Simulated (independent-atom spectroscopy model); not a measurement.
## Ion backscattering of Mg₃Sb₂

Material: Mg₃Sb₂, density 3.99 g/cm³ (from a cell in the Crystallography Open Database). Simulated ion backscattering from a thin film (Rutherford cross sections with L'Ecuyer screening, mean atomic weights, no energy loss or resonances); ideal resolution, and atoms about as light as the ion give no peak.

Input settings:

```yaml
task: "rbs"
elements: ["Mg", "Sb"]
counts: [3, 2]
density: 3.99   # g/cm^3
ion: "He"
ion_energy: 2.3   # MeV
scattering_angle: 150   # deg
```

Conditions: 2.3 MeV ⁴He ions, scattering angle 150°.

| energy (keV) | assignment | relative intensity | kinematic factor | cross section (b/sr) |
| --- | --- | --- | --- | --- |
| 1237 | Mg | 8.0 | 0.5376 | 0.154 |
| 2034 | Sb | 100.0 | 0.8845 | 2.90 |
